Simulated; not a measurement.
Y₂NS₂:
```xyz
5
Lattice="3.7173 0.0000 0.0000 -1.8587 3.2193 0.0000 0.0000 0.0000 38.0000" Properties=species:S:1:pos:R:3 pbc="T T F"
S      0.0000     2.1462    16.0780
Y      1.8587     1.0731    17.6101
N      0.0000     0.0000    19.0000
Y      0.0000     2.1462    20.3899
S      1.8587     1.0731    21.9220
```
Free-standing layer in the xy plane with vacuum along z and no interaction between images.

Relaxed with r²SCAN+D4.

Task: Decompose the optical modes at Γ and say which are infrared and Raman allowed.

Result: Point group -3m: 2A1g + 2A2u + 2Eg + 2Eu. Infrared: A2u, Eu. Raman: A1g, Eg.

Task: Assign frequencies (DFPT, the unnamed program at the r²SCAN+D4 level (PAW)).

Result: Eg 80, A1g 145, A2u 202, Eu 216, Eg 230, Eu 260, A1g 283, A2u 383 cm⁻¹.

Space group P-3m1 (M2XT2 MXene (fcc sites)-type). The layer was typed in or built on a layer type; whether it exists free-standing was not checked. The cell was relaxed with r²SCAN+D4 under the symmetry of its start; its stability against distortions is not shown here. The workflow began spin-polarised and lost its moments. As this level gives no gap, phonon frequencies hold no LO–TO term and depend on the k-mesh and smearing (Fermi–Dirac, 0.1 eV here).

Potentials: the later of the program's two PAW sets.
